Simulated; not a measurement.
GeSe in space group Pnma (No. 62; Ge on 4c, Se on 4c) under volume change, r²SCAN+D4 in a plane-wave PAW code, shape and atoms relaxed at each volume.

```
V (Å³/atom)  E − E(relaxed) (meV/atom)  P (GPa)  gap on the k-mesh (eV)
-----------  -------------------------  -------  ----------------------
21.801                            17.6     3.04                    0.78
22.519                             7.1     1.72                    0.94
23.238                             1.7     0.76                    1.02
23.957                             0.0     0.00                    1.07
24.675                             1.5    -0.64                    1.13
25.394                             5.5    -1.12                    1.17
26.113                            11.4    -1.49                    1.21
```

### Question
What does a third-order Birch–Murnaghan fit give for V₀, B₀ and B′?

### Answer
V₀ = 23.93 Å³/atom, B₀ = 23.4 GPa, B′ = 7.2.

### Question
How does the gap respond to pressure, by a smooth fit over all seven volumes?

### Answer
dE_g/d ln V ≈ 2.1 eV, so dE_g/dP = −(dE_g/d ln V)/B₀ ≈ -91 meV/GPa (for the gap sampled on this mesh). The steep fall of the gap in the most compressed cells raises this slope; the rows next to equilibrium alone give a smaller one.

The cell was relaxed with r²SCAN+D4 under the symmetry of its start; of distortions, only those at the zone centre were tested. Spin–orbit coupling is left out wherever it is not named.

Potentials: the later of the program's two PAW sets.
